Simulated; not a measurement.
Ti₂CO₂:
```xyz
5
Lattice="3.0294 0.0000 0.0000 -1.5147 2.6236 0.0000 0.0000 0.0000 35.0000" Properties=species:S:1:pos:R:3 pbc="T T F"
O      0.0000     1.7490    15.2870
Ti     1.5147     0.8745    16.1933
C      0.0000     0.0000    17.5000
Ti     0.0000     1.7490    18.8067
O      1.5147     0.8745    19.7130
```
Free-standing layer in the xy plane with vacuum along z and no interaction between images.

In-plane strain on the PBE-relaxed layer, atoms relaxed; plane-wave PAW PBE. Strained cells keep their symmetry and size, so buckling under compression is not allowed; words on stability below refer to the unstrained layer.

| strain x / y (%) | ΔE (meV/atom) | tension xx (N/m) | tension yy (N/m) | thickness (Å) |
|---|---|---|---|---|
| -4 / -4 | 59.9 | -16.06 | -16.06 | 4.58 |
| -2 / -2 | 14.4 | -7.58 | -7.58 | 4.50 |
| -1 / 0 | [?] | [?] | [?] | [?] |
| 0 / 0 | 0.0 | 0.00 | 0.00 | 4.43 |
| 1 / 0 | [?] | [?] | [?] | [?] |
| 2 / 2 | 13.5 | 6.52 | 6.52 | 4.36 |
| 4 / 4 | 51.8 | 12.07 | 12.07 | 4.29 |

### Question
What belongs in the gaps?

### Answer

- -1 / 0, ΔE (meV/atom): 1.4
- -1 / 0, tension xx (N/m): -2.77
- -1 / 0, tension yy (N/m): -0.82
- -1 / 0, thickness (Å): 4.44
- 1 / 0, ΔE (meV/atom): 1.3
- 1 / 0, tension xx (N/m): 2.63
- 1 / 0, tension yy (N/m): 0.81
- 1 / 0, thickness (Å): 4.41

Space group P-3m1 (M2XT2 MXene (fcc sites)-type). The layer was typed in or built on a layer type; whether it exists free-standing was not checked. Symmetry was held in the PBE relaxation; whether a distortion lowers the energy is not shown. No spin polarisation was allowed.

Potentials: the later of the program's two PAW sets.
